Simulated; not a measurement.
MgTe:
```cif
data_MgTe
_chemical_formula_sum 'Te1 Mg1'
_space_group_name_H-M_alt 'P 1'
_space_group_IT_number 1
_cell_length_a 4.57153
_cell_length_b 4.57153
_cell_length_c 4.57153
_cell_angle_alpha 60.000
_cell_angle_beta 60.000
_cell_angle_gamma 60.000
loop_
_space_group_symop_operation_xyz
  'x, y, z'
loop_
_atom_site_label
_atom_site_type_symbol
_atom_site_fract_x
_atom_site_fract_y
_atom_site_fract_z
_atom_site_occupancy
Te1 Te 0.75000 0.75000 0.75000 1
Mg1 Mg 0.00000 0.00000 0.00000 1
```

Relaxed with r²SCAN. Independent-particle spectrum: no excitons, no local fields, no scissors shift; 0.1 eV broadening; ε₁ of the summed bands alone.

Task: Tabulate the dielectric function from r²SCAN (plane waves, PAW).

Result: 

| E (eV) | ε₁ xx | ε₂ xx |
|---|---|---|
| 0.0 | 5.19 | 0.00 |
| 0.3 | 5.20 | 0.00 |
| 0.6 | 5.24 | 0.00 |
| 0.9 | 5.30 | 0.00 |
| 1.2 | 5.40 | 0.00 |
| 1.5 | 5.52 | 0.00 |
| 1.8 | 5.69 | 0.00 |
| 2.1 | 5.91 | 0.00 |
| 2.4 | 6.21 | 0.00 |
| 2.7 | 6.61 | 0.00 |
| 3.0 | 7.25 | 0.01 |
| 3.3 | 8.00 | 0.48 |
| 3.6 | 8.68 | 0.81 |
| 3.9 | 9.90 | 1.15 |
| 4.2 | 13.05 | 2.44 |
| 4.5 | 12.38 | 7.47 |
| 4.8 | 12.07 | 10.61 |
| 5.1 | 7.69 | 18.81 |
| 5.4 | -1.29 | 12.22 |
| 5.7 | -1.48 | 8.00 |
| 6.0 | 1.76 | 6.41 |
| 6.3 | 0.96 | 8.36 |
| 6.6 | -1.41 | 9.78 |
| 6.9 | -3.92 | 7.24 |
| 7.2 | -3.63 | 5.58 |
| 7.5 | -3.42 | 4.19 |
| 7.8 | -2.86 | 2.97 |
| 8.1 | -2.37 | 3.09 |
| 8.4 | -2.17 | 2.63 |
| 8.7 | -2.08 | 2.35 |
| 9.0 | -1.98 | 2.10 |
| 9.3 | -2.00 | 1.70 |
| 9.6 | -1.66 | 1.34 |
| 9.9 | -1.46 | 1.18 |
| 10.2 | -1.29 | 1.01 |
| 10.5 | -1.02 | 0.92 |
| 10.8 | -1.07 | 0.89 |
| 11.1 | -0.91 | 0.66 |
| 11.4 | -0.73 | 0.55 |
| 11.7 | -0.57 | 0.51 |
| 12.0 | -0.45 | 0.47 |

Task: From ε at 4.1 eV (xx: 11.51 + 1.55i), find n, k, the normal reflectivity and the absorption coefficient.

Result: n = 3.40, k = 0.229, R = 30 %, α = 2kE/ħc = 95000 cm⁻¹.

With all bands, ε∞ without local fields is 5.25.

Space group F-43m (zinc blende). The r²SCAN relaxation kept the symmetry of its start. Scalar-relativistic: spin–orbit coupling is off unless named, which matters more the heavier the elements.

Potentials: the later of the program's two PAW sets.
